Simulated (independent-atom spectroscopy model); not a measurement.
Angle-resolved photoemission from 1.9 nm Cu on SrTiO₃

Simulated: angle-resolved photoelectron peak ratio of a uniform film on a substrate, with effective attenuation lengths from TPP-2M inelastic mean free paths (nominal band gaps) corrected for elastic scattering by the single-scattering albedo, Dirac-Hartree-Slater cross sections, magic-angle geometry in the dipole approximation. Angles are from the surface normal. Film Cu (8.65 g/cm³) on SrTiO₃ (5.12 g/cm³), photon energy 1486.7 eV, peaks Cu 2p3/2 (film) and O 1s (substrate).

Attenuation lengths: 0.757 nm for the film peak in the film, 1.18 nm for the substrate peak in the film and 1.58 nm in the substrate.

The ratio is R = R∞·[1 − exp(−d/(L_f cos θ))]/exp(−d/(L_s cos θ)), with L_f and L_s the first two lengths and R∞ = 4.437 the ratio of the bulk signals, which holds the third.

| emission angle (°) | film/substrate ratio |
| --- | --- |
| 0 | 20.3 |
| 10 | 20.9 |
| 20 | 22.8 |
| 30 | 26.8 |
| 40 | 34.8 |
| 45 | 41.8 |
| 50 | 52.9 |
| 55 | 72.1 |
